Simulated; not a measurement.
TiPbO₃:
```xyz
5
Lattice="3.8588 0.0000 0.0000 0.0000 3.8588 0.0000 0.0000 0.0000 4.2696" Properties=species:S:1:pos:R:3 pbc="T T T"
Ti     1.9294     1.9294     2.4899
Pb     0.0000     0.0000     0.5273
O      0.0000     1.9294     2.1090
O      1.9294     0.0000     2.1090
O      1.9294     1.9294     4.2509
```

Relaxed with PBEsol. Independent-particle spectrum: no excitons, no local fields, no scissors shift; 0.1 eV broadening; ε₁ of the summed bands alone.

Problem. Tabulate the dielectric function from PBEsol in a plane-wave PAW code.

Solution. 

```tsv
E (eV)	ε₁ xx	ε₂ xx	ε₁ zz	ε₂ zz
0.0	7.27	0.00	7.12	0.00
0.4	7.31	0.00	7.16	0.00
0.8	7.43	0.00	7.25	0.00
1.2	7.64	0.00	7.43	0.00
1.6	7.98	0.00	7.69	0.00
2.0	8.52	0.00	8.09	0.00
2.4	9.49	0.05	8.73	0.01
2.8	11.23	0.39	9.65	0.19
3.2	12.92	4.11	11.35	0.42
3.6	11.76	7.18	13.24	3.45
4.0	10.43	9.52	12.68	6.17
4.4	7.70	9.59	11.72	11.21
4.8	3.74	10.64	6.02	11.25
5.2	3.70	8.03	6.67	9.25
5.6	3.11	7.84	4.75	13.23
6.0	3.83	7.43	4.49	9.89
6.4	3.63	9.41	0.68	11.19
6.8	1.42	10.92	-1.14	10.56
7.2	-2.26	9.01	-2.99	9.03
7.6	-2.53	6.49	-2.31	6.16
8.0	-2.33	5.21	-3.22	6.16
8.4	-2.55	4.70	-3.62	4.86
8.8	-2.37	4.03	-3.21	3.75
9.2	-2.45	3.31	-2.85	2.82
9.6	-2.66	2.40	-2.32	1.82
10.0	-1.89	1.36	-1.96	1.75
10.4	-1.47	1.41	-1.41	1.30
10.8	-1.15	0.92	-0.90	1.26
11.2	-0.70	0.57	-0.93	0.81
11.6	0.02	0.46	-0.10	0.64
12.0	0.39	0.61	0.17	0.82
```

Problem. From ε at 3.8 eV (xx: 11.14 + 7.46i), find n, k, the normal reflectivity and the absorption coefficient.

Solution. n = 3.50, k = 1.065, R = 35 %, α = 2kE/ħc = 410000 cm⁻¹.

With all bands, ε∞ without local fields is 7.51 (xx = yy), 7.37 (zz). DFPT, with local fields, gives 7.16 (xx = yy), 6.61 (zz).

Space group P4mm. The cell was relaxed with PBEsol under the symmetry of its start. No spin polarisation was allowed. Scalar-relativistic: spin–orbit coupling is off unless named, which matters more the heavier the elements.

Potentials: the earlier of the program's two PAW sets. The files were generated under PBE; for other functionals the program regenerates the frozen cores, and for LDA and PBEsol the local potential too.
